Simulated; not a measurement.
The elements of this relaxed trial crystal are hidden behind letters.

```
lattice vectors (Å)
   0.0000    2.4530    2.4530
   2.4530    0.0000    2.4530
   2.4530    2.4530    0.0000
fractional positions
X 0.0000 0.0000 0.0000
Z 0.5000 0.5000 0.5000
```

Method: DFT PBE, scalar-relativistic, plane waves, PAW. Cutoff 420 eV, Γ-centred 20×20×20 mesh (2-atom cell), Gaussian smearing of 0.10 eV, collinear spin.

```
Space group                                 : Fm-3m (No. 225)
Conventional cell                           : a = 4.906 Å
Volume per atom                             : 14.76 Å³
Density                                     : 9.75 g/cm³
Energy over the elements                    : −2.78 eV/atom
Gap on the 20×20×20 mesh of the 2-atom cell : 0 eV (a metal)
Net moment per atom                         : 3.37 μB
```

Energies are uncorrected and count from the elements' standard states at the same level.

Task: X is a lanthanide and Z is a p-block element of period 2. Which elements are they?

Result: X = Gd, Z = O, so the formula is GdO, here in the rock salt type. Density times volume gives a mean mass of 9.75 × 14.76/1.6605 = 86.7 u per atom, and this set has 86.6 u. Gd has 6 O at 2.45 Å; O has 6 Gd at 2.45 Å. Other sets within the hints have nearly the same mass, so mass alone doesn't settle it; this one was computed.

Another magnetic order may lie lower. Symmetry constrained the relaxation, so the result can be a saddle point.

Wall time of the runs with 2 atoms in the input, where recorded: PBE single point, 3.4 s; PBE cell relaxation (2 runs), 15 to 54 s each. They ran on one thread of Intel Xeon Platinum 8488C (Sapphire Rapids). Launch command: `dft run input.yaml --threads 1 --pin off --max-ram 2048MiB --backend cpu --events-out ev --progress --plain --runs-dir out`. Each time covers all that its run computed. The hosts were shared, and the program was a development build.
